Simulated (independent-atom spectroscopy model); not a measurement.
Calculated: specular X-ray reflectivity by Parratt recursion with Névot-Croce roughness and Henke factors; no beam divergence or background; θ is the grazing angle of incidence, not 2θ. Photon energy 8047.8 eV (λ = 1.5406 Å).

Question: A film of SrTiO₃ lies on SiC (density 3.21 g/cm³, roughness 0.33 nm). What thickness, density and surface roughness give this curve?

| θ (°) | log₁₀ R |
| --- | --- |
| 0.08 | -0.01 |
| 0.11 | -0.02 |
| 0.14 | -0.02 |
| 0.17 | -0.03 |
| 0.2 | -0.04 |
| 0.23 | -0.05 |
| 0.26 | -0.08 |
| 0.29 | -0.22 |
| 0.32 | -0.85 |
| 0.35 | -1.10 |
| 0.38 | -1.18 |
| 0.41 | -1.59 |
| 0.44 | -1.84 |
| 0.47 | -1.76 |
| 0.5 | -1.85 |
| 0.53 | -2.16 |
| 0.56 | -2.40 |
| 0.59 | -2.31 |
| 0.62 | -2.28 |
| 0.65 | -2.46 |
| 0.68 | -2.75 |
| 0.71 | -2.81 |
| 0.74 | -2.70 |
| 0.77 | -2.71 |
| 0.8 | -2.91 |
| 0.83 | -3.16 |
| 0.86 | -3.15 |
| 0.89 | -3.04 |
| 0.92 | -3.06 |
| 0.95 | -3.26 |
| 0.98 | -3.48 |
| 1.01 | -3.45 |
| 1.04 | -3.33 |
| 1.07 | -3.35 |
| 1.1 | -3.54 |
| 1.13 | -3.75 |
| 1.16 | -3.72 |
| 1.19 | -3.60 |
| 1.22 | -3.61 |
| 1.25 | -3.77 |
| 1.28 | -3.99 |
| 1.31 | -3.97 |
| 1.34 | -3.84 |
| 1.37 | -3.83 |
| 1.4 | -3.98 |
| 1.43 | -4.19 |
| 1.46 | -4.20 |
| 1.49 | -4.07 |
| 1.52 | -4.04 |
| 1.55 | -4.17 |
| 1.58 | -4.37 |
| 1.61 | -4.41 |
| 1.64 | -4.28 |
| 1.67 | -4.23 |
| 1.7 | -4.34 |
| 1.73 | -4.54 |
| 1.76 | -4.61 |
| 1.79 | -4.49 |
| 1.82 | -4.42 |
| 1.85 | -4.49 |

Answer: The curve was made with thickness 28.2 nm, density 4.39 g/cm³ and roughness 0.24 nm. In a fit the fringe spacing fixes the thickness, the fringe contrast, and the critical angle where the film's is the higher one, the density, and the decay at high angle the roughness. Three successive clear minima on this grid, from 1.46° to 1.76°, give λ/(2Δsin θ) ≈ 29 nm without a refraction correction.
